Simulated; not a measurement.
CaHCl:
```cif
data_H2Ca2Cl2
_chemical_formula_sum 'Ca2 H2 Cl2'
_space_group_name_H-M_alt 'P4/nmm :1'
_space_group_IT_number 129
_space_group_name_Hall 'P 4ab 2ab -1ab'
_cell_length_a 3.80623
_cell_length_b 3.80623
_cell_length_c 6.91311
_cell_angle_alpha 90.000
_cell_angle_beta 90.000
_cell_angle_gamma 90.000
loop_
_space_group_symop_operation_xyz
  'x, y, z'
  '-y+1/2, x+1/2, z'
  '-x, -y, z'
  'y+1/2, -x+1/2, z'
  'x+1/2, -y+1/2, -z'
  '-y, -x, -z'
  '-x+1/2, y+1/2, -z'
  'y, x, -z'
  '-x+1/2, -y+1/2, -z'
  'y, -x, -z'
  'x+1/2, y+1/2, -z'
  '-y, x, -z'
  '-x, y, z'
  'y+1/2, x+1/2, z'
  'x, -y, z'
  '-y+1/2, -x+1/2, z'
loop_
_atom_site_label
_atom_site_type_symbol
_atom_site_symmetry_multiplicity
_atom_site_Wyckoff_symbol
_atom_site_fract_x
_atom_site_fract_y
_atom_site_fract_z
_atom_site_occupancy
Ca1 Ca 2 c 0.50000 0.00000 0.19135 1
H1 H 2 a 0.00000 0.00000 0.00000 1
Cl1 Cl 2 c 0.00000 0.50000 0.34678 1
```

Relaxed at zero pressure with r²SCAN in a plane-wave PAW code.

Q: The volume is lowered by 6 % and shape and atoms relax at that volume. What pressure results, and how do the axes share the change?

A: 3.2 GPa; a -1.2 %, b -1.2 %, c -3.7 %; the energy rises by 9 meV/atom.

Q: The gap sampled on the k-mesh is 4.25 eV before. And after?

A: 4.25 eV.

Q: Give the new structure.

A: 
Space group P4/nmm, origin choice 1 (No. 129); a = 3.7598 Å, b = 3.7598 Å, c = 6.6598 Å, α = 90.00°, β = 90.00°, γ = 90.00°

```csv
atom,site,symmetry,x,y,z
Ca,2c,4mm,0.5000,0.0000,0.1944
H,2a,-4m2,0.0000,0.0000,0.0000
Cl,2c,4mm,0.0000,0.5000,0.3500
```

The phase is kept; no other phase was compared at this pressure.

The workflow started from a Materials Project entry (that database holds measured and hypothetical structures alike); the Crystallography Open Database files this formula in space group No. 129, but the cells were not matched. Its standing as an ambient phase is unchecked. Symmetry was held in the r²SCAN relaxation; whether a distortion lowers the energy is not shown.

Potentials: the later of the program's two PAW sets.
